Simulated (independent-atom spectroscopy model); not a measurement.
**Electron backscattering and penetration of Pr₂B₃Cl**

Material: Pr₂B₃Cl, density 5.76 g/cm³ (from a cell in the Crystallography Open Database). Simulated by single-scattering Monte Carlo in a thick homogeneous target (6000 tracks per energy, so values carry statistical noise): Dirac partial-wave elastic cross sections of free atoms and continuous slowing down by the Joy-Luo formula, without straggling or secondary electrons. Tracks are followed down to 3 % of the beam energy or 100 eV, whichever is larger.

Beam tilt 0° from the normal.

```
beam (keV)  backscatter coefficient  mean exit energy / beam energy  depth holding 99 % of tracks (nm)  median deposition depth (nm)  radius holding 90 % of exits (nm)
         2                     0.34                            0.71                                 52                            15                                 23
         5                     0.36                            0.72                                190                            56                                 94
        20                     0.38                            0.73                               1600                           490                                870
```

Run: 0.91 s of CPU time on 1 thread of Intel(R) Xeon(R) Processor @ 2.60GHz (shared host), peak memory 0.87 GiB.
